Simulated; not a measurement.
**SnI3: distorted cells**

All numbers below come from an electronic-structure code, DFT PBEsol, scalar-relativistic, plane waves, PAW.

Plane waves to 420 eV, a k mesh through Γ of 8×8×8 on the computed 4-atom cell and Gaussian smearing (0.10 eV); no spin polarisation.

Reference cell:

```
Sn I
1.0
     6.01519    0.00000    0.00000
     0.00000    6.01519    0.00000
     0.00000    0.00000    6.01519
Sn I
1 3
Direct
  0.00000 0.00000 0.00000
  0.50000 0.00000 0.00000
  0.00000 0.00000 0.50000
  0.00000 0.50000 0.00000
```

Each variant moves atoms of this cell by the vectors given, if any (Å), and then applies a symmetric strain (tensor components, Cartesian axes). The reference cell isn't relaxed at this level. Energies are per atom at zero smearing, counted from the lowest variant. Pressure is positive in compression.

1. strain (xx yy zz yz xz xy, %) -0.45 -0.45 -0.45 0.00 0.00 0.00
2. strain (xx yy zz yz xz xy, %) 2.95 2.95 2.95 0.00 0.00 0.00
3. strain (xx yy zz yz xz xy, %) -0.36 -0.36 -0.36 0.00 0.00 0.00
4. strain (xx yy zz yz xz xy, %) 1.63 1.63 1.63 0.00 0.00 0.00
5. strain (xx yy zz yz xz xy, %) 0.63 0.63 0.63 0.00 0.00 0.00

| variant | ΔE (meV/atom) | P (GPa) | space group |
| --- | --- | --- | --- |
| 1 | 0.0 | -0.71 | Pm-3m |
| 2 | 49.8 | -1.86 | Pm-3m |
| 3 | 0.7 | -0.75 | Pm-3m |
| 4 | 25.4 | -1.51 | Pm-3m |
| 5 | 10.9 | -1.16 | Pm-3m |

Spin polarisation was left out, and a magnetic state may lie lower.

Cost: 5 timed runs behind this (PBEsol single point; inputs of 4 atoms) took 28 to 39 s of wall time each (median 33 s), on one thread (processor not recorded). Launch command: `dft run input.yaml --threads 1 --pin off --max-ram 1331MiB --backend cpu --events-out ev --progress --plain --runs-dir out`. The program was a development build.
